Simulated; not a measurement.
Au₂S:
Space group Pn-3m, origin choice 1 (No. 224); a = 5.3280 Å, b = 5.3280 Å, c = 5.3280 Å, α = 90.00°, β = 90.00°, γ = 90.00°

| atom | site | symmetry | x | y | z |
|---|---|---|---|---|---|
| S | 2a | -43m | 0.0000 | 0.0000 | 0.0000 |
| Au | 4b | .-3m | 0.2500 | 0.2500 | 0.2500 |

This is the PBE-relaxed structure.

### Question
All from PBE in a plane-wave PAW code, unless another level is named. Estimate the hole effective mass, band 2 of 3 at the edge.

### Answer
3.0 along [100], 0.67 along [110], 0.34 along [111] (mₑ).

### Question
What about the formation energy from the elements (no fitted shifts)?

### Answer
-0.095 eV/atom.

### Question
And the weight of the conduction-edge state by species (Voronoi cells)?

### Answer
Au 74 %, S 26 %.

### Question
Predict the valence-band maximum.

### Answer
at Γ.

The workflow started from an entry of the Crystallography Open Database (COD). Whether it is the stable phase at ambient conditions was not checked. The cell was relaxed with PBE under the symmetry of its start; its stability against distortions is not shown here. The volume moved by 20 % from the start of the relaxation. The references are the lowest solids computed at this level, not always the standard phases. Scalar-relativistic: spin–orbit coupling is off unless named, which matters more the heavier the elements.

Potentials: the later of the program's two PAW sets.

Edges and masses are those of Kohn–Sham bands, whose gap is no quasiparticle gap.
